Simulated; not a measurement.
Starting cell, ZrS2 (CdI2 type):

```yaml
crystal:
  lattice:
    - [3.67430, 0.00000, 0.00000]
    - [-1.83715, 3.18204, 0.00000]
    - [0.00000, 0.00000, 5.86030]
  atoms:
    - { symbol: Zr, position: [0.00000, 0.00000, 0.00000] }
    - { symbol: S, position: [0.33333, 0.66667, 0.24615] }
    - { symbol: S, position: [0.66667, 0.33333, 0.75385] }
```

Scan: atom 3 (S, nearest neighbour Zr at 2.565 Å; its periodic images, 3.7 Å or more away, move with it) is displaced along Cartesian z, direction (0.000, 0.000, 1.000) in Cartesian axes, by s. The other atoms stay.

Level of theory: r2SCAN+rVV10 (plane waves to 500 eV, PAW, scalar-relativistic). k mesh 8×8×5 (Γ-centred), Fermi-Dirac smearing 0.05 eV. As the smearing reaches across the gap at some points, energies and forces of such displacements shift with the k mesh and the smearing. F∥ is the force on the atom along that direction. ZrS2 is run without spin polarisation. ZrS2 was relaxed with its symmetry unable to fall.

| s (Å) | F∥ (eV/Å) |
|---|---|
| -0.770 | 4.726 |
| -0.616 | 4.362 |
| -0.462 | 3.680 |
| -0.308 | 2.690 |
| -0.154 | 1.444 |
| 0.000 | 0.000 |
| 0.154 | -1.571 |
| 0.308 | -3.181 |
| 0.462 | -4.716 |
| 0.616 | -6.028 |
| 0.770 | -6.927 |

### Question
What is the force constant k = d²E/ds² of this move at s = 0?

### Answer
9.87 eV/Å². The forces along the line at the two nearest points give (1.444 − (-1.571)) / (2·0.154) = 9.79 eV/Å²; the next pair corrects for the finite step.

(For displaced atoms, the force is minus the slope of the energy, and its curvature is a force constant, which sets phonon frequencies.)
